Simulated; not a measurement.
## BaYAgTe₃: the gap from level to level

A database entry relaxed whole under r2SCAN at zero pressure (Cmcm, No. 63):

```yaml
crystal:
  lattice:
    - [2.26569, -7.55341, 0.00000]
    - [2.26569, 7.55341, 0.00000]
    - [0.00000, 0.00000, 11.50224]
  atoms:
    - { symbol: Ba, position: [0.24501, 0.75499, 0.25000] }
    - { symbol: Ba, position: [0.75499, 0.24501, 0.75000] }
    - { symbol: Y, position: [0.00000, 0.00000, 0.00000] }
    - { symbol: Y, position: [0.00000, 0.00000, 0.50000] }
    - { symbol: Ag, position: [0.53098, 0.46902, 0.25000] }
    - { symbol: Ag, position: [0.46902, 0.53098, 0.75000] }
    - { symbol: Te, position: [0.63780, 0.36220, 0.05190] }
    - { symbol: Te, position: [0.36220, 0.63780, 0.55190] }
    - { symbol: Te, position: [0.36220, 0.63780, 0.94810] }
    - { symbol: Te, position: [0.63780, 0.36220, 0.44810] }
    - { symbol: Te, position: [0.92055, 0.07945, 0.25000] }
    - { symbol: Te, position: [0.07945, 0.92055, 0.75000] }
```

Its volume is 32.81 Å³ an atom, +4.4 % against the entry's 31.42, a cell as deposited in COD (1999).

Single points on this cell with plane-wave PAW DFT (r2SCAN 500 eV, hybrids 420 eV; fermi-dirac occupations of width 0.020 eV; no moments): r2SCAN on a 6×6×4 Γ-centred mesh; r2SCAN with spin-orbit coupling on a 4×4×2 Γ-centred mesh; HSE06 on a 4×4×2 Γ-centred mesh; PBE0 on a 4×4×2 Γ-centred mesh.

Problem. What does each level give for gap and charges?

Solution. The runs give:

```tsv
level	gap (eV), or kind	pressure (GPa)	Bader charge of Ba (e)	Bader charge of Y (e)	Bader charge of Ag (e)	Bader charge of Te (e)
r2SCAN	1.09	0.0	+1.44	+1.88	+0.01	-1.11
r2SCAN with spin-orbit coupling	0.86	0.0	+1.44	+1.88	+0.01	-1.11
HSE06	1.42	-0.2	+1.44	+1.90	-0.00	-1.11
PBE0	2.06	-0.2	+1.44	+1.91	-0.00	-1.12
```

Under r2SCAN the gap is 1.09 eV, over mesh and band path. HSE06 moves it by +0.32 eV and PBE0 by +0.97 eV; PBE0 keeps its exact exchange at long range, which widens the gap over HSE06's by 0.64 eV on their common mesh. Spin-orbit coupling moves the r2SCAN gap by -0.23 eV, which the hybrid values lack.

Caveats: the relaxation kept the start's symmetry; HSE06 is read on its mesh and at the zone's corners, PBE0 on its mesh alone; the relaxed cell lies far from the entry, by an error of the functional or of the entry; hybrid pressures are good to a few tenths of a GPa; pressure is positive in compression.

Run times: 5 timed runs behind this (inputs of 12 atoms) took 1.7 to 11 min of wall time each (median 4.5 min), on 4 threads of AMD EPYC 9R14 (Zen 4). Launch command: `dft run input.yaml --threads 4 --pin off --max-ram 10240MiB --backend cpu --events-out ev --progress --plain --runs-dir out`. The hosts were shared, and the program was a development build.
